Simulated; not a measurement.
A run. Input:

Input:
```yaml
crystal:
  lattice:
    - [0.0, 6.3968199148, 12.2711055916]
    - [5.2214335398, 0.0, 12.2711055916]
    - [5.2214335398, 6.3968199148, 0.0]
  atoms:
    - { symbol: S, position: [0.8840084042, 0.7663061922, 0.7729693451] }
    - { symbol: S, position: [0.7663061922, 0.8840084042, 0.5767160586] }
    - { symbol: S, position: [0.5767160586, 0.7729693451, 0.7663061922] }
    - { symbol: S, position: [0.7729693451, 0.5767160586, 0.8840084042] }
    - { symbol: S, position: [0.3659915958, 0.4836938078, 0.4770306549] }
    - { symbol: S, position: [0.4836938078, 0.3659915958, 0.6732839414] }
    - { symbol: S, position: [0.6732839414, 0.4770306549, 0.4836938078] }
    - { symbol: S, position: [0.4770306549, 0.6732839414, 0.3659915958] }
    - { symbol: S, position: [0.8182556116, 0.9381880232, 0.8973535551] }
    - { symbol: S, position: [0.9381880232, 0.8182556116, 0.3462028101] }
    - { symbol: S, position: [0.3462028101, 0.8973535551, 0.9381880232] }
    - { symbol: S, position: [0.8973535551, 0.3462028101, 0.8182556116] }
    - { symbol: S, position: [0.4317443884, 0.3118119768, 0.3526464449] }
    - { symbol: S, position: [0.3118119768, 0.4317443884, 0.9037971899] }
    - { symbol: S, position: [0.9037971899, 0.3526464449, 0.3118119768] }
    - { symbol: S, position: [0.3526464449, 0.9037971899, 0.4317443884] }
    - { symbol: S, position: [0.0170966078, 0.8845800759, 0.7978551906] }
    - { symbol: S, position: [0.8845800759, 0.0170966078, 0.3004681257] }
    - { symbol: S, position: [0.3004681257, 0.7978551906, 0.8845800759] }
    - { symbol: S, position: [0.7978551906, 0.3004681257, 0.0170966078] }
    - { symbol: S, position: [0.2329033922, 0.3654199241, 0.4521448094] }
    - { symbol: S, position: [0.3654199241, 0.2329033922, 0.9495318743] }
    - { symbol: S, position: [0.9495318743, 0.4521448094, 0.3654199241] }
    - { symbol: S, position: [0.4521448094, 0.9495318743, 0.2329033922] }
    - { symbol: S, position: [0.9501867165, 0.0590182368, 0.6187311635] }
    - { symbol: S, position: [0.0590182368, 0.9501867165, 0.3720638832] }
    - { symbol: S, position: [0.3720638832, 0.6187311635, 0.0590182368] }
    - { symbol: S, position: [0.6187311635, 0.3720638832, 0.9501867165] }
    - { symbol: S, position: [0.2998132835, 0.1909817632, 0.6312688365] }
    - { symbol: S, position: [0.1909817632, 0.2998132835, 0.8779361168] }
    - { symbol: S, position: [0.8779361168, 0.6312688365, 0.1909817632] }
    - { symbol: S, position: [0.6312688365, 0.8779361168, 0.2998132835] }
kpoints:
  mp_grid: { grid: [4, 4, 4] }
  band_path:
    path:
      - [[0.0, 0.0, 0.0], [0.5, 0.0, 0.5], [1.0, 0.5, 0.5], [0.5, 0.5, 0.0], [0.0, 0.0, 0.0], [0.0, 0.4618318008, 0.4618318008]]  # Γ-Y-T-Z-Γ-Σ_0
      - [[1.0, 0.5381681992, 0.5381681992], [1.0, 0.5, 0.5]]  # U_0-T
      - [[0.5, 0.0, 0.5], [0.5, 0.1286960327, 0.6286960327]]  # Y-C_0
      - [[0.5, 0.8713039673, 0.3713039673], [0.5, 0.5, 0.0]]  # A_0-Z
      - [[0.0, 0.0, 0.0], [0.5, 0.5, 0.5]]  # Γ-L
      - [VBM, CBM]
    npoints: 7
hamiltonian:
  xc: r2scan
  dispersion: d4
  pseudopotentials: { kind: paw }
scf:
  n_extra_bands: 40
  convergence: { dr2_threshold: 0.0000000001 }
  occupations: { method: fixed }
checkpoint: { write: static.run }
output:
  forces: true
  stress: true
  eigenvalues: true
  cutoff_correction: 700 eV
  dos:
    e_range: [-15.0, 12.0]
    de: 0.05
    nscf_kmesh: { grid: [6, 6, 6] }
    projected: { site_lists: { cell: [S] } }
```

Output (shortened):

```
Pseudopotential: S, paw, valence charge 6
Functional definition: r2SCAN
Crystal: 32 atoms, lattice volume = 819.724 Å³
Basis set: ecut = 500 eV, 20849 PW (Γ), exchange–correlation on 432×400×256 points (64 copies of the dense FFT grid, shifted against one another)
Bands: 136, of which v1, the nominal top of the filled ones, is band 96 counted from 1 (95 counted from 0)
Symmetry: 8 space group operations
Space group: Fddd (ITA 70), of the structure as read, at distance tolerance 9.4e-5 Å
k-points: 18 of 64
SCF iter   1: F=—  HF=-28989.090503 eV  |F-HF|=—  |Δ(HF+E_count)|=         —  Δρ=5.66e-3  dr2=2.41e-1  dr2_τ=4.90e-1  ethr=1.77e-3  ⟨swp⟩=5.0  Hψ=8998  notcnv=0  defer=600
preconditioner: auto → Resta (q_TF=auto, 2.142 Å⁻¹)
SCF iter   2: F=—  HF=-28989.231488 eV  |F-HF|=—  |Δ(HF+E_count)|=   1.41e-1  Δρ=3.00e-3  dr2=5.62e-2  dr2_τ=1.31e-3  ethr=1.25e-4  ⟨swp⟩=2.0  Hψ=3931  notcnv=0  defer=677
SCF iter   3: F=—  HF=-28989.209758 eV  |F-HF|=—  |Δ(HF+E_count)|=   2.17e-2  Δρ=2.85e-4  dr2=5.13e-4  dr2_τ=5.18e-5  ethr=2.93e-5  ⟨swp⟩=3.0  Hψ=3161  notcnv=0  defer=684
SCF iter   4: F=—  HF=-28989.210017 eV  |F-HF|=—  |Δ(HF+E_count)|=   2.58e-4  Δρ=8.13e-5  dr2=6.81e-5  dr2_τ=3.39e-6  ethr=2.67e-7  ⟨swp⟩=2.0  Hψ=3593  notcnv=0  defer=684
SCF iter   5: F=—  HF=-28989.210038 eV  |F-HF|=—  |Δ(HF+E_count)|=   2.14e-5  Δρ=2.85e-5  dr2=1.40e-5  dr2_τ=1.09e-6  ethr=3.55e-8  ⟨swp⟩=2.0  Hψ=3017  notcnv=0  defer=585
SCF iter   6: F=—  HF=-28989.209814 eV  |F-HF|=—  |Δ(HF+E_count)|=   2.24e-4  Δρ=8.19e-6  dr2=5.47e-7  dr2_τ=3.64e-8  ethr=7.27e-9  ⟨swp⟩=2.0  Hψ=3233  notcnv=0  defer=583
SCF iter   7: F=—  HF=-28989.209814 eV  |F-HF|=—  |Δ(HF+E_count)|=   2.24e-7  Δρ=2.17e-6  dr2=6.98e-8  dr2_τ=4.70e-9  ethr=2.85e-10  ⟨swp⟩=2.0  Hψ=3525  notcnv=0  defer=583
SCF iter   8: F=—  HF=-28989.209814 eV  |F-HF|=—  |Δ(HF+E_count)|=   1.57e-8  Δρ=7.32e-7  dr2=9.52e-9  dr2_τ=7.61e-10  ethr=3.64e-11  ⟨swp⟩=2.0  Hψ=3037  notcnv=0  defer=583
SCF iter  10: F=-28989.209814 eV  HF=-28989.209814 eV  |F-HF|=2.55e-11  |Δ(HF+E_count)|=  3.20e-10  Δρ=6.81e-8  dr2=7.77e-11  dr2_τ=4.56e-12  ethr=1.00e-12  ⟨swp⟩=17.3  Hψ=16067  notcnv=0
SCF 1 converged in 10 iterations: F = -28989.209814 eV  dr2 = 7.77e-11
NSCF: frozen V_eff on 46 k-points
WARN: pass on a band path, mesh or list of k-points …
NSCF: frozen V_eff on 46 k-points
WARN: pass on a band path, mesh or list of k-points …
NSCF: frozen V_eff on 46 k-points
WARN: pass on a band path, mesh or list of k-points …
NSCF: frozen V_eff on 46 k-points
WARN: pass on a band path, mesh or list of k-points …
NSCF: frozen V_eff on 22 k-points
NSCF: frozen V_eff on 5 k-points
NSCF: frozen V_eff on 9 k-points
NSCF: frozen V_eff on 6 k-points
NSCF: frozen V_eff on 1 k-points
NSCF: frozen V_eff on 5 k-points
NSCF: frozen V_eff on 5 k-points
NSCF: frozen V_eff on 6 k-points
NSCF: frozen V_eff on 1 k-points
NSCF: frozen V_eff on 76 k-points
WARN: pass on a band path, mesh or list of k-points …
NSCF: frozen V_eff on 46 k-points
WARN: concurrent solve slots capped 6 → 3 …
SCF converged after 10 iterations
Free energy (F): -28989.209814 eV
Harris-Foulkes:  -28989.209814 eV  (|F-HF|=2.55e-11)
Internal energy: -28989.209814 eV  (E = F + TS)
E sigma→0 (E₀):  -28989.209814 eV
Estimated correction to a cutoff of 700 eV: -0.026433 eV
Fermi energy:    2.773381 eV
--- Per-component energies (eV) ---
  E_band       = -733.075549
  E_kinetic    = 3384.586378
  E_local      = -5717.324183  (includes V_loc(G=0)·N_el)
  E_nonlocal   = 919.586780
  E_hartree    = 1847.356020
  E_xc         = -2909.860046
  E_vxc        = -3001.557761  (∫ρ·V_xc dr)
  E_paw        = -19501.975852  (= ΣΔE_a)
  E_vpaw       = -162.985459  (= ΣTr[D̂ρ^β])
  E_aug_tail   = 0.000030  (compensation charges beyond the density's cutoff)
  E_vtau       = 149.906628  (kinetic-family band-sum trace: ∫τ·v_τ [+ j·A + Jᵃ·Aᵃ] dr)
  E_ewald      = -7004.862784
  E_disp       = -3.203621  (pairwise vdW)
  E_core_change = -3.512536  (= ΣΔE_core)
  E_smearing   =  0.000000  (= −TS)
  E_closure    =  0.000000  (closes the sum)
  Σ components = -28989.209814   (vs F -28989.209814, Δ=0.00e0)
  [band-id]    e_kinetic+e_local+e_nonlocal+2·e_hartree+e_vxc+e_vpaw+e_augmentation_tail+e_vtau = -733.075548   (vs E_band -733.075549, Δ=6.01e-7)
--- Forces (eV/Å), atoms counted from 1 ---
  atom   1  S     -0.00204469    -0.00171606    -0.00045308
  atom   2  S      0.00204469     0.00171606    -0.00045308
  atom   3  S     -0.00204469     0.00171606     0.00045308
  atom   4  S      0.00204469    -0.00171606     0.00045308
  atom   5  S      0.00204469     0.00171606     0.00045308
  atom   6  S     -0.00204469    -0.00171606     0.00045308
  atom   7  S      0.00204469    -0.00171606    -0.00045308
  atom   8  S     -0.00204469     0.00171606    -0.00045308
  atom   9  S      0.00095796     0.00117533     0.00144131
  atom  10  S     -0.00095796    -0.00117533     0.00144131
  atom  11  S      0.00095796    -0.00117533    -0.00144131
  atom  12  S     -0.00095796     0.00117533    -0.00144131
  atom  13  S     -0.00095796    -0.00117533    -0.00144131
  atom  14  S      0.00095796     0.00117533    -0.00144131
  atom  15  S     -0.00095796     0.00117533     0.00144131
  atom  16  S      0.00095796    -0.00117533     0.00144131
  atom  17  S     -0.00058804     0.00019125    -0.00026512
  atom  18  S      0.00058804    -0.00019125    -0.00026512
  atom  19  S     -0.00058804    -0.00019125     0.00026512
  atom  20  S      0.00058804     0.00019125     0.00026512
  atom  21  S      0.00058804    -0.00019125     0.00026512
  atom  22  S     -0.00058804     0.00019125     0.00026512
  atom  23  S      0.00058804     0.00019125    -0.00026512
  atom  24  S     -0.00058804    -0.00019125    -0.00026512
  atom  25  S      0.00096491     0.00030817     0.00003488
  atom  26  S     -0.00096491    -0.00030817     0.00003488
  atom  27  S      0.00096491    -0.00030817    -0.00003488
  atom  28  S     -0.00096491     0.00030817    -0.00003488
  atom  29  S     -0.00096491    -0.00030817    -0.00003488
  atom  30  S      0.00096491     0.00030817    -0.00003488
  atom  31  S     -0.00096491     0.00030817     0.00003488
  atom  32  S      0.00096491    -0.00030817     0.00003488
  max |Σ_I F_I| component: 2.06e-18 eV/Å
--- Stress (GPa, compression-positive) ---
        0.001439       0.000000       0.000000
        0.000000      -0.001554       0.000000
        0.000000       0.000000      -0.002503
  P = ⅓ Tr σ = -0.0009 GPa (-0.009 kbar)
--- Band table (eV; the first three rows and the last of 18) ---
  k-point 0: bands = ["-14.4948", "-14.3118", "-14.3063", "-14.2874", "-13.6085", "-13.5216", "-13.5108", "-13.4788", "-13.4472", "-13.4418", "-13.4316", "-13.3864", "-11.2881", "-11.2716", "-11.2662", "-11.2536", "-11.2359", "-11.2288", "-11.2203", …
  k-point 1: bands = ["-14.4620", "-14.3298", "-14.3108", "-14.2864", "-13.5873", "-13.5566", "-13.5078", "-13.4658", "-13.4623", "-13.4469", "-13.4297", "-13.4025", "-11.3055", "-11.2850", "-11.2541", "-11.2458", "-11.2256", "-11.2202", "-11.2131", …
  k-point 2: bands = ["-14.4022", "-14.3604", "-14.3371", "-14.2785", "-13.6032", "-13.5112", "-13.5009", "-13.4866", "-13.4780", "-13.4650", "-13.4364", "-13.4092", "-11.3213", "-11.2940", "-11.2427", "-11.2382", "-11.2211", "-11.2128", "-11.2040", …
  k-point 17: bands = ["-14.4258", "-14.4258", "-14.2822", "-14.2822", "-13.5166", "-13.5166", "-13.4996", "-13.4996", "-13.4507", "-13.4507", "-13.4390", "-13.4390", "-11.2828", "-11.2828", "-11.2489", "-11.2489", "-11.2401", "-11.2401", "-11.2148", …
```

Cost: very roughly 50 core-minutes on shared cores.

The cell was relaxed with r²SCAN+D4 under the symmetry of its start.

Potentials: the later of the program's two PAW sets.

The program is a plane-wave DFT code.
